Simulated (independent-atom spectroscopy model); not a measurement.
# Microprobe k-ratios of NaCaNb₂O₆F

Material: NaCaNb₂O₆F, density 4.08 g/cm³ (from a DFT-relaxed cell). Simulated microprobe data: single-scattering Monte Carlo (8000 tracks, Dirac elastic cross sections, Joy-Luo stopping), k-ratios against notional pure-element standards, absorption on the way out, no fluorescence or Coster-Kronig feeding. H to Be give no line. Absorption of lines under 1 keV comes from tables that are poor there, so their k-ratios are uncertain by tens of per cent; lines near an edge of the matrix are ill-defined too.

Beam 20 keV at normal incidence, take-off angle 40°.

| line | mass share (%) | k-ratio | k / mass fraction | escaping fraction | mean depth (nm) |
| --- | --- | --- | --- | --- | --- |
| Na Kα | 6.3 | 0.0236 | 0.37 | 0.26 | 730 |
| Ca Kα | 11.0 | 0.0944 | 0.86 | 0.78 | 640 |
| Nb Lα | 51.1 | 0.451 | 0.88 | 0.75 | 690 |
| O Kα | 26.4 | 0.0474 | 0.18 | 0.08 | 760 |
| F Kα | 5.2 | 0.00916 | 0.18 | 0.10 | 750 |

Run: 0.61 s of CPU time on 1 thread of Intel(R) Xeon(R) Processor @ 2.60GHz (shared host), peak memory 0.87 GiB. The time includes the standards where they had not yet been cached.
